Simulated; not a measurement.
A starting guess for Nb2SiB2:

```
CELL_PARAMETERS angstrom
      1.53180    -5.79120     0.00000
      1.53180     5.79120     0.00000
      0.00000     0.00000     3.03430
ATOMIC_POSITIONS crystal
  Si 0.00000 0.00000 0.00000
  Nb 0.35307 0.64693 0.50000
  Nb 0.64693 0.35307 0.50000
  B  0.20579 0.79421 0.00000
  B  0.79421 0.20579 0.00000
```

What pressure and largest force component does DFT-PBEsol with PAW potentials find here?

26.3 GPa and 3.54 eV/Å.

Cell and atoms are relaxed under the start's symmetry. What changes?

The volume grows by 6.4 % and the energy changes by -212 meV/atom; space group Cmmm. Structure at the end of this first relaxation, on a coarse k-mesh:
```
CELL_PARAMETERS angstrom
      1.56690    -5.51041     0.00000
      1.56690     5.51041     0.00000
      0.00000     0.00000     3.31684
ATOMIC_POSITIONS crystal
  Si 0.00000 0.00000 0.00000
  Nb 0.36573 0.63427 0.50000
  Nb 0.63427 0.36573 0.50000
  B  0.20978 0.79022 0.00000
  B  0.79022 0.20978 0.00000
```

The start of the workflow was typed in or built on a structure type; neither database checked (COD, Materials Project) lists it. Whether it is the stable phase at ambient conditions was not checked. Symmetry was held in the PBEsol relaxation; its stability against distortions is not shown here. The run is not spin-polarised.

Potentials: the earlier of the program's two PAW sets. The files were generated under PBE; for other functionals the program regenerates the frozen cores, and for LDA and PBEsol the local potential too.
